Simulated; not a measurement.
Consider the following.

Al$_{2}$HgS$_{4}$ (space group I-4)

```yaml
crystal:
  lattice:
    - [-2.78986, 2.78986, 5.11795]
    - [2.78986, -2.78986, 5.11795]
    - [2.78986, 2.78986, -5.11795]
  atoms:
    - { symbol: Al, position: [0.25000, 0.75000, 0.50000] }
    - { symbol: Al, position: [0.50000, 0.50000, 0.00000] }
    - { symbol: Hg, position: [0.00000, 0.00000, 0.00000] }
    - { symbol: S, position: [0.14473, 0.59791, 0.01310] }
    - { symbol: S, position: [0.40209, 0.41519, 0.54683] }
    - { symbol: S, position: [0.58481, 0.13164, 0.98690] }
    - { symbol: S, position: [0.86836, 0.85527, 0.45317] }
```

The volume is varied about the relaxed value V₀ at fixed cell shape. The atoms relax within the cell's symmetry.

Method: r2SCAN (plane waves to 500 eV, PAW, scalar-relativistic). k mesh 8×8×8 (Γ-centred), Fermi-Dirac smearing 0.05 eV. The energy includes the smearing's −TS. Stress and pressure are positive under compression. With the shape held, the modulus is that of even scaling; a crystal free to change shape is softer. Al2HgS4 was relaxed with its symmetry unable to fall. Spin-orbit coupling is left out, though Hg is heavy. ΔE is measured from the relaxed starting cell.

The scan covers V/V₀ from 0.940 to 1.060 in 11 points.

### Question
What bulk modulus at fixed cell shape B₀ follows from a third-order Birch-Murnaghan fit?

### Answer
44.0 GPa.

### Question
What is the fitted pressure derivative B₀′?

### Answer
3.8.

(A scan under strain: stresses follow from slopes of the energy per volume, elastic moduli from its curvatures.)
